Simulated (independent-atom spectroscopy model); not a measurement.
Calculated for a thin film: kinematic factor at the mean atomic weight, Rutherford cross section in the laboratory frame with L'Ecuyer screening, area = atoms × cross section. Energy loss, isotope splitting and nuclear resonances are left out, resolution is ideal, and atoms about as light as the ion give no peak. Conditions: 2.3 MeV ⁴He ions, scattering angle 160°.

Question: Every element of the compound shows at least one peak. Which elements are present, and in what ratio?

| energy (keV) | relative intensity |
| --- | --- |
| 1288 | 16.0 |
| 1559 | 19.3 |
| 1857 | 100.0 |

In this model the signal per atom, relative to the largest, is 0.160 for the peak at 1288, 0.386 for the peak at 1559, 1.00 for the peak at 1857.

Answer: CaAl₂Ge₂. Assignments: 1288 Al, 1559 Ca, 1857 Ge. Intensity over signal per atom gives Al 16.0/0.160 ≈ 100, Ca 19.3/0.386 ≈ 50, Ge 100.0/1.00 ≈ 100, in the ratio 2 : 1 : 2.
